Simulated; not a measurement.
Na (dhcp (α-La type)), relaxed and computed with several functionals (plane waves, PAW).

| functional | a (Å) | c (Å) | V (Å³/atom) |
|---|---|---|---|
| r²SCAN | 3.772 | 12.245 | 37.72 |
| PBEsol | 3.728 | 12.098 | 36.40 |
| LDA | 3.625 | 11.747 | 33.42 |
| r²SCAN+D4 | (withheld) | (withheld) | (withheld) |

Q: What belongs in the gaps?

A: 
- r²SCAN+D4, a (Å): 3.769
- r²SCAN+D4, c (Å): 12.235
- r²SCAN+D4, V (Å³/atom): 37.62

Not the usual ambient phase: Na, dhcp (α-La type). All cells were relaxed under the symmetry of their starts (and spin orders); stability against distortions was not tested throughout.

Potentials: the later of the program's two PAW sets.

The program is a plane-wave DFT code.
